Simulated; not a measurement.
ZrO$_{2}$:
```
ZrO2
1.0
    5.09862     0.00000     0.00000
    0.00000    10.09025     0.00000
    0.00000     0.00000     5.26996
Zr O
8 16
Cartesian
  3.83891   3.87916   5.08996
  1.25971   6.21109   0.18000
  3.80902   6.21109   2.45498
  1.28960   3.87916   2.81498
  1.28960   1.16597   0.18000
  3.80902   8.92429   5.08996
  1.25971   8.92429   2.81498
  3.83891   1.16597   2.45498
  3.20198   2.92287   3.29710
  1.89663   7.16738   1.97286
  4.44594   7.16738   0.66212
  0.65267   2.92287   4.60784
  0.65267   2.12226   1.97286
  4.44594   7.96800   3.29710
  1.89663   7.96800   4.60784
  3.20198   2.12226   0.66212
  5.08793   4.82112   1.37662
  0.01069   5.26914   3.89334
  2.56000   5.26914   4.01160
  2.53862   4.82112   1.25836
  2.53862   0.22401   3.89334
  2.56000   9.86624   1.37662
  0.01069   9.86624   1.25836
  5.08793   0.22401   4.01160
```

Relaxed with r²SCAN. Special points in fractions of this cell's reciprocal vectors: Γ (0.000, 0.000, 0.000); X (0.500, 0.000, 0.000); S (0.500, 0.500, 0.000); Y (0.000, 0.500, 0.000); Z (0.000, 0.000, 0.500); U (0.500, 0.000, 0.500); R (0.500, 0.500, 0.500); T (0.000, 0.500, 0.500).

### Question
List the band energies nearest the valence-band maximum at these points for r²SCAN (plane waves, PAW).

### Answer
In eV from the valence-band maximum; about four levels below and three above (degenerate sets whole), none deeper than 8.9 eV; points with the same levels are listed once.

```csv
k,below,above
Γ,-0.18 -0.10 -0.02 -0.01,4.41 4.92 5.00
X,-0.21 -0.21 -0.18 -0.18,4.35 4.35 5.01 5.01
S,-0.23 -0.23 -0.23 -0.23,4.61 4.61 4.61 4.61
Y,-0.11 -0.11 -0.05 -0.05,4.68 4.68 4.84 4.84
Z,-0.39 -0.39 -0.28 -0.28,4.84 4.84 5.17 5.17
U,-0.49 -0.49 -0.49 -0.49,4.67 4.67 4.67 4.67
R,-0.61 -0.61 -0.61 -0.61,4.83 4.83 4.83 4.83
T,-0.41 -0.41 -0.41 -0.41,4.90 4.90 4.90 4.90
```

Space group Pbca. The first step of the workflow began from a Materials Project structure, measured or hypothetical; the Crystallography Open Database copy checked does not list it. It is not the phase usual at ambient conditions (space group No. 14). The cell was relaxed with r²SCAN under the symmetry of its start; its stability against distortions is not shown here. No spin polarisation was allowed. Scalar-relativistic: spin–orbit coupling is off unless named, which matters more the heavier the elements.

Potentials: the earlier of the program's two PAW sets. The files were generated under PBE; for other functionals the program regenerates the frozen cores, and for LDA and PBEsol the local potential too.
